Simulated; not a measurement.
An input:

Input:
```yaml
crystal:
  lattice:
    - [0.0, 2.6118, 2.6118]
    - [2.6118, 0.0, 2.6118]
    - [2.6118, 2.6118, 0.0]
  atoms:
    - { symbol: Mn, position: [0.0, 0.0, 0.0], spin: 4.0 }
    - { symbol: S, position: [0.5, 0.5, 0.5], spin: 0.0 }
kpoints:
  mp_grid: { grid: [8, 8, 8] }
basis: { xc_grid: 2 }
hamiltonian:
  xc: pbesol
  pseudopotentials: { kind: paw }
magnetization: { spin_polarized: true }
scf:
  occupations: { method: gaussian, width: 0.05 }
relax:
  f_tol: 0.02
  max_steps: 150
  cell: {}
output: { eigenvalues: true, populations: true }
```

Task: How many symmetry operations and irreducible k-points will the run report?

Result: 48 operations, 29 of 512 k-points.

Task: With a cutoff of 420 eV, how many plane waves at Γ in the starting cell?

Result: 725.

It took about 13 core-seconds (a rough figure) on shared server cores.

Space group Fm-3m (rock salt). The run is ferromagnetic, from the moments given; with one Mn atom, the cell can't hold antiferromagnetic order, so this is not a proven ground state.

Potentials: the later of the program's two PAW sets.

The program is a plane-wave DFT code.
